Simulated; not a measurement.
Polymorphs of MnInCu

Method: DFT PBE, scalar-relativistic, plane waves, PAW. All cells share a 420 eV cutoff and Γ-centred k meshes spaced at most about 0.3 Å⁻¹ (about 0.25 or finer for metals, 2π included). Spin is collinear.

Formation energies are uncorrected and refer to the elements' standard structures at the same level.

Temperature and zero-point effects are left out. Only the structures computed here compete, so a lower one can exist. Another magnetic order may lie lower.

Invented guesses were relaxed alike, and ends that match in structure, energy and magnetic state were merged. ΔE counts from the first row. Coordination counts all near atoms (those within 1.25 times the shortest distance at each site). The ends were matched against large subsets of the Crystallography Open Database and the Materials Project, so a missing match doesn't prove that a structure is unreported.

| # | reached from | type and space group | atoms | Å³/atom | coordination | ΔE (meV/atom) | gap on mesh (eV) | moments | in databases |
| --- | --- | --- | --- | --- | --- | --- | --- | --- | --- |
| 1 | random cell | P6_3/mmc (No. 194) | 6 | 16.1 | Mn 14, In 11, Cu 11 | 0 | 0.00 | parallel, 3.5 μB | no match |
| 2 | random cell | P4/mmm (No. 123) | 3 | 22.1 | Mn 2, In 4, Cu 6 | 570 | 0.00 | parallel, 4.0 μB | no match |
| 3 | random cell | P4/mmm (No. 123) | 3 | 22.7 | Mn 6, In 4, Cu 2 | 734 | 0.00 | parallel, 3.2 μB | no match |

The lowest: Space group P6_3/mmc (No. 194), hexagonal, a = 4.473 Å, c = 5.583 Å. Mn is surrounded by 2 Mn at 2.79 Å, 6 Cu at 2.94 Å and 6 In at 2.94 Å; In has 3 Cu at 2.58 Å, 2 Cu at 2.79 Å and 6 Mn at 2.94 Å; Cu is surrounded by 3 In at 2.58 Å, 2 In at 2.79 Å and 6 Mn at 2.94 Å. Its energy over the elements is +0.15 eV/atom. The separate elements lie lower, so it is unstable against them. An observed structure of this formula, if there is one, may be missing.

```cif
data_structure
_symmetry_space_group_name_H-M 'P6_3/mmc'
_symmetry_Int_Tables_number 194
_cell_length_a 4.4726
_cell_length_b 4.4726
_cell_length_c 5.5826
_cell_angle_alpha 90.000
_cell_angle_beta 90.000
_cell_angle_gamma 120.000
_cell_volume 96.71
loop_
_atom_site_label
_atom_site_type_symbol
_atom_site_symmetry_multiplicity
_atom_site_Wyckoff_symbol
_atom_site_fract_x
_atom_site_fract_y
_atom_site_fract_z
_atom_site_occupancy
Mn1 Mn 2 a 0.00000 0.00000 0.50000 1
In1 In 2 d 0.33333 0.66667 0.75000 1
Cu1 Cu 2 c 0.33333 0.66667 0.25000 1
```

The second: Space group P4/mmm (No. 123), tetragonal, a = 3.673 Å, c = 4.915 Å. Around Mn lie 2 Cu at 2.46 Å; In is surrounded by 4 Cu at 2.60 Å; Cu is surrounded by 2 Mn at 2.46 Å and 4 In at 2.60 Å. Counting all near atoms, the first has Mn 14, In 11, Cu 11 and the second has Mn 2, In 4, Cu 6. Cells relaxed within their symmetry can be saddle points. Some candidate types were left out of the draw beforehand, so a known form may be missing.
